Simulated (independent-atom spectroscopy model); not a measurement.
# X-ray reflectivity of SrTiO₃ / Si

Calculated: specular X-ray reflectivity by Parratt recursion with Névot-Croce roughness and Henke factors; no beam divergence or background; θ is the grazing angle of incidence, not 2θ. Photon energy 10000 eV; layers from the top.

```tsv
layer	density (g/cm³)	thickness (nm)	roughness of its top (nm)
SrTiO₃	4.61	6.52	0.31
Si	2.33	substrate	0.39
```

| θ (°) | log₁₀ R |
| --- | --- |
| 0.1 | -0.01 |
| 0.15 | -0.03 |
| 0.2 | -0.33 |
| 0.25 | -0.67 |
| 0.3 | -0.97 |
| 0.35 | -1.28 |
| 0.4 | -1.62 |
| 0.45 | -2.00 |
| 0.5 | -2.44 |
| 0.55 | -2.93 |
| 0.6 | -3.27 |
| 0.65 | -3.23 |
| 0.7 | -3.10 |
| 0.75 | -3.05 |
| 0.8 | -3.07 |
| 0.85 | -3.15 |
| 0.9 | -3.30 |
| 0.95 | -3.51 |
| 1 | -3.78 |
| 1.05 | -4.11 |
| 1.1 | -4.41 |
| 1.15 | -4.45 |
| 1.2 | -4.32 |
| 1.25 | -4.20 |
| 1.3 | -4.15 |
| 1.35 | -4.16 |
| 1.4 | -4.24 |
| 1.45 | -4.37 |
| 1.5 | -4.56 |
| 1.55 | -4.80 |
| 1.6 | -5.08 |
| 1.65 | -5.27 |
| 1.7 | -5.25 |
| 1.75 | -5.13 |
| 1.8 | -5.04 |
| 1.85 | -5.00 |
| 1.9 | -5.02 |
| 1.95 | -5.10 |
| 2 | -5.23 |
| 2.05 | -5.41 |

The reflectivity stays below one half from 0.2° on. Away from its ends the grid shows 3 minima deeper than 0.02 in log₁₀ R, and log₁₀ R is -5.4 at 2.05°.
